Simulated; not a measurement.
InCuS2:
Space group I-42d (No. 122); a = b = 5.522 Å, c = 11.130 Å, α = β = γ = 90.00°

| atom | site | symmetry | x | y | z |
|---|---|---|---|---|---|
| Cu | 4a | -4.. | 0.0000 | 0.0000 | 0.0000 |
| In | 4b | -4.. | 0.0000 | 0.0000 | 0.5000 |
| S | 8d | .2. | 0.2217 | 0.2500 | 0.1250 |
(The calculation used a cell of 8 atoms; values per cell refer to that cell.)

Relaxed at zero pressure with the unnamed program at the r²SCAN level (PAW).

The volume is lowered by 6 % and shape and atoms relax at that volume. What pressure results, and how do the axes share the change?

5.3 GPa; a -2.1 %, b -2.1 %, c -1.9 %; the energy rises by 20 meV/atom.

The gap sampled on the k-mesh is 0.36 eV before. And after?

0.56 eV.

Give the new structure.


Space group I-42d (No. 122); a = 5.406 Å, b = 5.406 Å, c = 10.916 Å, α = 90.00°, β = 90.00°, γ = 90.00°

```tsv
atom	site	symmetry	x	y	z
Cu	4a	-4..	0.0000	0.0000	0.0000
In	4b	-4..	0.0000	0.0000	0.5000
S	8d	.2.	0.2188	0.2500	0.1250
```

The phase is kept; no other phase was compared at this pressure.

The r²SCAN relaxation kept the symmetry of its start. No spin polarisation was allowed. Scalar-relativistic: spin–orbit coupling is off unless named, which matters more the heavier the elements.

Potentials: the later of the program's two PAW sets.
